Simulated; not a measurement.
W₂CCl₂:
```
CELL_PARAMETERS angstrom
      3.11927     0.00000     0.00000
     -1.55963     2.70136     0.00000
      0.00000     0.00000    39.00000
ATOMIC_POSITIONS crystal
  Cl 0.00000 0.00000 0.42149
  W  0.66667 0.33333 0.47022
  C  0.00000 0.00000 0.50000
  W  0.33333 0.66667 0.52978
  Cl 0.00000 0.00000 0.57851
```
The layer is periodic in x and y and isolated along z.

Relaxed with PBE. Special points in fractions of this cell's reciprocal vectors: Γ (0.000, 0.000, 0.000); M (0.500, 0.000, 0.000); K (0.333, 0.333, 0.000).

Question: List the band energies nearest the Fermi level at these points for plane-wave PAW PBE with spin–orbit coupling.

Answer: In eV from the Fermi level; about four levels below and three above (degenerate sets whole), none deeper than 8.9 eV; points with the same levels are listed once.

```tsv
k	below	above
Γ	-0.42 -0.42 -0.24 -0.24	1.29 1.29 1.38 1.38
M	-3.99 -3.99 -3.67 -3.67	0.43 0.43 1.00 1.00
K	-2.01 -2.01 -1.76 -1.76	0.31 0.31 0.81 0.81
```

Space group P-3m1 (M2XT2 MXene (hcp sites)-type). The layer was typed in or built on a layer type; whether it exists free-standing was not checked. The PBE relaxation kept the symmetry of its start; its stability against distortions is not shown here. No spin polarisation was allowed.

Potentials: the later of the program's two PAW sets.
